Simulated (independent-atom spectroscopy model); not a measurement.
Data sheet for Fe₃PO₇ from an independent-atom model

Density 4.061 g/cm³ (from a cell in the Crystallography Open Database); formula mass 311 g/mol; mass fractions Fe 54.0 %, P 10.0 %, O 36.1 %.

**Neutron scattering length density.** Calculated from tabulated bound coherent scattering lengths (real part) and cross sections, with absorption scaled as 1/v; nuclear scattering only.

Wavelength 4.75 Å.

| Property | Result |
| --- | --- |
| Scattering length density | 5.84 × 10⁻⁶ Å⁻² |
| Critical q | 0.0171 Å⁻¹ |
| Absorption coefficient | 0.163 cm⁻¹ |
| Incoherent coefficient | 0.00949 cm⁻¹ |
| N × coherent cross section (no crystal structure) | 0.524 cm⁻¹ |
| 1/e length, absorption and incoherent | 57.8 mm |
| X-ray scattering length density at Cu Kα (rₑNΣf₁, Henke) | 32.5 × 10⁻⁶ Å⁻² |

**Ion backscattering.** Calculated for a thin film: kinematic factor at the mean atomic weight, Rutherford cross section in the laboratory frame with L'Ecuyer screening, area = atoms × cross section. Energy loss, isotope splitting and nuclear resonances are left out, resolution is ideal, and atoms about as light as the ion give no peak.

Conditions: 0.1 MeV ¹H ions, scattering angle 165°.

| energy (keV) | assignment | relative intensity | kinematic factor | cross section (b/sr) |
| --- | --- | --- | --- | --- |
| 78.0 | O | 22.6 | 0.7805 | 8.45 |
| 88.0 | P | 11.3 | 0.8799 | 29.6 |
| 93.2 | Fe | 100.0 | 0.9315 | 87.1 |
